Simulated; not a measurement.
CdGaNO in space group P3m1 (No. 156; Ga on 1b, Cd on 1c, O on 1b, N on 1c) at seven volumes, PBEsol (plane waves, PAW), shape and atoms relaxed at each. One row is withheld.

```csv
V (Å³/atom),P (GPa),gap on the k-mesh (eV)
12.058,16.22,0.75
12.456,9.91,0.67
12.853,4.54,0.59
13.251,0.00,0.51
13.648,-3.86,0.42
14.046,-7.13,0.34
14.443,?,?
```

Task: Fit the shown pressures and predict the withheld one.

Result: Third-order Birch–Murnaghan: P = (3/2)B₀(x^(7/2) − x^(5/2))[1 + (3/4)(B′ − 4)(x − 1)] with x = (V₀/V)^(2/3). Least squares on the six rows gives V₀ = 13.251 Å³/atom, B₀ = 139.4 GPa, B′ = 4.45. At V = 14.443, x = 0.9442 and P = -9.92 GPa. The run itself gave -9.88 GPa.

Task: Do the same for the gap.

Result: A parabola in y = ln(V/V₀) gives E_g = 0.51 + (-2.8)y + (-2)y² eV; at y = 0.0861 that is 0.25 eV. The run gave 0.26 eV.

The start of the workflow was typed in or built on a structure type; neither database checked (COD, Materials Project) lists it. Whether it is the stable phase at ambient conditions was not checked. Symmetry was held in the PBEsol relaxation; whether a distortion lowers the energy is not shown. Spin–orbit coupling is left out wherever it is not named.

Potentials: the earlier of the program's two PAW sets. The files were generated under PBE; for other functionals the program regenerates the frozen cores, and for LDA and PBEsol the local potential too.
